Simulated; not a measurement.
Question: SnPd₃ (Cu3Au type, Pm-3m) is relaxed with r²SCAN (plane waves, PAW). What lattice parameters of the conventional cell result?

Answer: a = 4.002 Å.

The workflow started from an entry of the Crystallography Open Database (COD), which files this formula under 2 space groups. Its standing as an ambient phase is unchecked. The cell was relaxed with r²SCAN under the symmetry of its start; of distortions, only those at the zone centre were tested. The run is not spin-polarised. Scalar-relativistic: spin–orbit coupling is off unless named, which matters more the heavier the elements.

Potentials: the later of the program's two PAW sets.
